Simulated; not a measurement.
According to PBEsol in a plane-wave PAW code, Si in the cubic phase (Ia-3; Si on 16c) relaxes to a = 6.603 Å. Si has 4 nearest neighbours from 2.34 Å (tetrahedral).

Electronic character: metallic (no gap).

An equation-of-state fit gives a bulk modulus of 900 kbar. The relaxed-ion elastic constants in GPa are C11 = 171, C12 = 49.6, C44 = 60.6. The elastic constants imply a Debye temperature near 609 K. The phonon dispersion is stable (no imaginary branch). The highest mode at Γ lies at 456 cm⁻¹.

The workflow started from an entry of the Crystallography Open Database (COD), which files this formula under 3 space groups. It is not the phase usual at ambient conditions (space group No. 227). Symmetry was held in the PBEsol relaxation. As this level gives no gap, shear constants depend on the k-mesh and smearing (Fermi–Dirac, 0.1 eV here). As this level gives no gap, phonon frequencies hold no LO–TO term and depend on the k-mesh and smearing (Fermi–Dirac, 0.1 eV here).

Potentials: the earlier of the program's two PAW sets. The files were generated under PBE; for other functionals the program regenerates the frozen cores, and for LDA and PBEsol the local potential too.
